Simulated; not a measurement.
# Notes on GdSi2Ir2

```
Ir Gd Si
1.0
     0.00290    4.26075   -0.00358
     4.25353    0.00290   -0.01136
     2.14188    2.13613   -5.13612
Ir Gd Si
2 1 2
Direct
  0.76623 0.28513 0.54227
  0.20572 0.70854 0.50163
  0.04493 0.03745 0.96875
  0.40637 0.37268 0.21028
  0.56870 0.54030 0.82980
```

Method: PBE, with U_eff = 6.28 eV on Gd f, U_eff = 3.41 eV on Ir d (all-electron-ortho-atomic projectors), non-collinear spin; PAW, plane waves to 420 eV, 5×5×4 (shifted by 0.5, 0.5, 0 steps) mesh, fermi-dirac occupations (width 0.11 eV), atoms fixed.

Magnetic state (reached from a saved solution, and it need not be the lowest): Gd3 along (-0.50, -0.87, 0.00).

Q: Metal or insulator?

A: It is a metal, with about 3.4 states/eV a cell as the mean within 0.25 eV of the Fermi level, mostly Ir d (54 %), Si p (21 %) and Gd d (14 %).

Q: Which atom feels the largest force, and which way?

A: The largest is on Si4: 8.67 eV/Å, components (0.50, 0.50, -8.64). It makes 180° with the line to a nearest neighbour, Si5 at 1.96 Å, pointing away from it.

Q: Is the cell too large or too small?

A: The pressure is -0.3 GPa (compression positive), so with the atoms held at these fractions the cell is close to zero pressure; the forces are large, so a full relaxation may end otherwise. The principal stresses -13.1, 1.3, 11.1 GPa differ, so its shape would change too.

Q: Give the spin moments.

A: Gd3 6.75 μB of spin moment in small spheres round the atoms, which read low; net size 7.19 μB a cell.

Origin: a cell with some sites substituted, so it need not be a known compound. Caveats: the k mesh is coarse if the cell is a metal; atoms or cell far from equilibrium.

Cost: the run behind this (5 atoms in its input) took 3.1 min of wall time on 2 threads of Arm Neoverse V2, with a peak memory of 1.4 GiB. Launch command: `dft run input.yaml --threads 2 --pin off --max-ram 5120MiB --backend cpu --events-out ev --progress --plain --runs-dir out`. The host was shared with other jobs. The program was a development build.
